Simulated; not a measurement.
AgI in space group P6_3mc (No. 186; Ag on 2a, Ag on 2b, I on 2a, I on 2b), r²SCAN+D4 (plane waves, PAW), all energies at zero smearing, with the estimated change up to a 700 eV cutoff added, with one set of potentials and settings (totals compare only within such a set). Cell of 8 atoms (4 Ag, 4 I): -60531.415 eV.

```csv
element,reference phase,E (eV/atom)
Ag,"R-3m, 3 atoms in the cell",-7604.1392
I,"Cmce, 4 atoms in the cell",-7528.1417
```

Formation energy per atom, worked out: (-60531.415 − 4×(-7604.1392) − 4×(-7528.1417))/8 = -0.286 eV/atom (-28 kJ per mol of atoms), at 0 K, without zero-point energy or fitted corrections.

The first step of the workflow began from a Materials Project structure, measured or hypothetical. Its sites differ from those of the usual phase in this space group: another stacking or structure type. The cell was relaxed with r²SCAN+D4 under the symmetry of its start; its stability against distortions is not shown here. The run is not spin-polarised. The references are the lowest solids computed at this level, not always the standard phases. Spin–orbit coupling is left out wherever it is not named.

Potentials: the later of the program's two PAW sets.
